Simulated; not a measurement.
Moment against volume in ThCo5 (P6/mmm)

```
CELL_PARAMETERS angstrom
4.99900 0.00000 0.00000
-2.49950 4.32926 0.00000
0.00000 0.00000 4.00150
ATOMIC_POSITIONS crystal
Th 0.00000 0.00000 0.00000
Co 0.50000 0.00000 0.50000
Co 0.50000 0.50000 0.50000
Co 0.00000 0.50000 0.50000
Co 0.33333 0.66667 0.00000
Co 0.66667 0.33333 0.00000
```

The reference geometry is a structure as deposited in COD; nothing is relaxed.

Settings: PBEsol, 7×7×8 k mesh, Fermi–Dirac smearing of 0.08 eV. PAW means the program on its default frozen-core files; LAPW is all-electron LAPW. Site moments are integrated in spheres about the atoms, whose radii differ between the methods. Start moments of the first PAW run (μB): Co2 2, Co3 2, Co4 2, Co5 2, Co6 2.

The cell shown is scaled evenly to other volumes, and every spin-polarised run starts from the same moments.

Problem. Over V/V₀ from 0.9405 to 1.2, do the moments collapse, and if so where?

Solution. The moments survive down to the smallest volume, V/V₀ = 0.9405 at -1 GPa, where the largest is 1.34 μB.
| V/V₀ | Å³/atom | M PAW (μB/cell) | M LAPW (μB/cell) | largest site moment, PAW (μB) | P PAW (GPa) | P LAPW (GPa) | F − F(unpolarised), PAW (meV/atom) |
| --- | --- | --- | --- | --- | --- | --- | --- |
| 0.9405 | 13.57 | 5.95 | 5.95 | 1.34 | -0.5 | -0.6 | -38 |
| 0.96 | 13.86 | 6.08 | – | 1.38 | -3.9 | – | -49 |
| 0.98 | 14.14 | 6.20 | – | 1.41 | -7.0 | – | -59 |
| 1 | 14.43 | 6.30 | 6.30 | 1.44 | -9.8 | -9.9 | -70 |
| 1.03 | 14.87 | 6.44 | – | 1.48 | -13.5 | – | -85 |
| 1.06 | 15.30 | 6.55 | – | 1.52 | -16.6 | – | -100 |
| 1.1 | 15.88 | 6.68 | – | 1.56 | -20.0 | – | -119 |
| 1.15 | 16.60 | 6.83 | – | 1.60 | -23.1 | – | -142 |
| 1.2 | 17.32 | 6.97 | 6.97 | 1.65 | -25.4 | -25.4 | -164 |

The PAW files were made with PBE; the program remakes their cores once for the run's functional and then keeps them frozen. The runs typed with the search for lower states off end where their start leads. Spin–orbit coupling is left out although heavy atoms are present. These are results for the start and cell typed. The real compound can order otherwise, in a larger cell, or not at all, since semilocal functionals at zero temperature often overstate magnetism.

Run times: 21 timed runs behind this (inputs of 6 atoms) took 2.4 to 77 s of wall time each (median 9.8 s), on 4 threads of Intel Xeon Platinum 8488C (Sapphire Rapids). Launch command: `dft run input.yaml --threads 4 --pin off --max-ram 10240MiB --backend cpu --events-out ev --progress --plain --runs-dir out`. The hosts were shared, so the times are rough. The program was a development build.
